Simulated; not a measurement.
**Question.** TiTe₂ (CdI2 type, P-3m1) is relaxed with LDA (plane waves, PAW). What lattice parameters of the conventional cell result?

**Answer.** a = 3.667 Å, c = 6.336 Å.

**Question.** Give the free coordinates with the occupied sites.

**Answer.** In one choice of origin and axes:

| atom | site | symmetry | x | y | z |
|---|---|---|---|---|---|
| Ti | 1a | -3m. | 0.0000 | 0.0000 | 0.0000 |
| Te | 2d | 3m. | 0.3333 | 0.6667 | 0.2693 |

**Question.** Is it a metal or does it have a gap at this level?

**Answer.** No gap at this level.

The LDA relaxation kept the symmetry of its start; of distortions, only those at the zone centre were tested. The run is not spin-polarised. A crystal of weakly bound layers computed without a dispersion correction: the cell and the soft elastic constants depend strongly on that. Spin–orbit coupling is left out wherever it is not named.

Potentials: the later of the program's two PAW sets.
